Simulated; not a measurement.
BeS (wurtzite, space group No. 186) at seven volumes, PBE in a plane-wave PAW code, shape and atoms relaxed at each. One row is withheld.

| V (Å³/atom) | P (GPa) | gap on the k-mesh (eV) |
|---|---|---|
| 13.205 | 10.44 | 3.33 |
| 13.641 | 6.44 | 3.47 |
| 14.076 | 2.99 | 3.60 |
| 14.511 | 0.00 | 3.71 |
| 14.947 | ? | ? |
| 15.382 | -4.83 | 3.90 |
| 15.817 | -6.77 | 3.99 |

### Question
Fit the shown pressures and predict the withheld one.

### Answer
P = (3/2)B₀(x^(7/2) − x^(5/2))[1 + (3/4)(B′ − 4)(x − 1)] with x = (V₀/V)^(2/3). Least squares on the six rows gives V₀ = 14.511 Å³/atom, B₀ = 92.6 GPa, B′ = 3.79. At V = 14.947, x = 0.9805 and P = -2.59 GPa. The run itself gave -2.59 GPa.

### Question
Do the same for the gap.

### Answer
A parabola in y = ln(V/V₀) gives E_g = 3.71 + (3.6)y + (-5)y² eV; at y = 0.0296 that is 3.81 eV. The run gave 3.80 eV.

Space group P6_3mc (wurtzite). The start of the workflow was typed in or built on a structure type; neither database checked (COD, Materials Project) lists it. COD files the formula under space group No. 216, so this cell is another polymorph or a model. Its standing as an ambient phase is unchecked. The PBE relaxation kept the symmetry of its start; its stability against distortions is not shown here.

Potentials: the earlier of the program's two PAW sets.
